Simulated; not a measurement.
SmCo$_{5}$:
```xyz
6
Lattice="4.8626 0.0000 0.0000 -2.4313 4.2111 0.0000 0.0000 0.0000 3.9011" Properties=species:S:1:pos:R:3 pbc="T T T"
Sm     0.0000     0.0000     0.0000
Co     0.0000     2.8074     0.0000
Co     2.4313     1.4037     0.0000
Co     2.4313     0.0000     1.9505
Co     1.2156     2.1056     1.9505
Co    -1.2156     2.1056     1.9505
```
The run is spin-polarised; directions of the spins, atom by atom: ↓ ↑ ↑ ↑ ↑ ↑.

Relaxed with PBEsol. Special points in fractions of this cell's reciprocal vectors: Γ (0.000, 0.000, 0.000); M (0.500, 0.000, 0.000); K (0.333, 0.333, 0.000); A (0.000, 0.000, 0.500); L (0.500, 0.000, 0.500); H (0.333, 0.333, 0.500).

Question: List the band energies nearest the Fermi level at these points for DFT-PBEsol with PAW potentials.

Answer: In eV from the Fermi level; about four levels below and three above (degenerate sets whole), none deeper than 8.9 eV; points with the same levels are listed once.

| k | below | above |
|---|---|---|
| Γ ↑ | -1.28 -1.28 -0.36 -0.36 -0.32 | 0.77 1.59 1.60 1.60 |
| M ↑ | -1.43 -1.43 -1.36 -1.30 -0.36 | 0.48 1.88 2.53 |
| K ↑ | -1.12 -1.12 -0.75 -0.36 | 2.34 3.22 3.22 |
| A ↑ | -1.05 -1.05 -0.37 -0.37 -0.32 | 0.32 0.32 0.84 |
| L ↑ | -1.04 -0.56 -0.37 -0.18 | 0.19 2.34 2.54 |
| H ↑ | -1.39 -1.39 -1.17 -0.76 -0.76 | 0.48 0.48 1.01 |
| Γ ↓ | -0.05 -0.05 -0.01 -0.01 | 0.22 0.26 0.26 |
| M ↓ | -0.27 -0.17 -0.15 -0.02 | 0.01 0.21 0.22 |
| K ↓ | -0.11 -0.05 -0.05 -0.05 | 0.04 0.31 0.31 |
| A ↓ | -0.25 -0.25 -0.13 -0.13 -0.08 | 0.26 0.26 0.33 |
| L ↓ | -0.14 -0.11 -0.11 -0.02 | 0.09 0.13 0.20 |
| H ↓ | -0.27 -0.27 -0.15 -0.05 -0.01 | 0.08 0.08 0.39 0.39 |

Space group P6/mmm. The first step of the workflow began from a Materials Project structure, measured or hypothetical; the Crystallography Open Database files this formula in space group No. 191, but the cells were not matched. Whether it is the stable phase at ambient conditions was not checked. Symmetry was held in the PBEsol relaxation, and the spin order keeps the full space group; whether a distortion lowers the energy is not shown. Magnetic state: ferrimagnetic, chosen from 4 collinear starts compared on coarse meshes (ties went to the first, and starts can fall back to one state), not a proven ground state. The 4f shell is in the valence, and the state reached may lie above the lowest one. No Hubbard U is applied. Spin–orbit coupling is left out wherever it is not named.

Potentials: the earlier of the program's two PAW sets. The files were generated under PBE; for other functionals the program regenerates the frozen cores, and for LDA and PBEsol the local potential too.
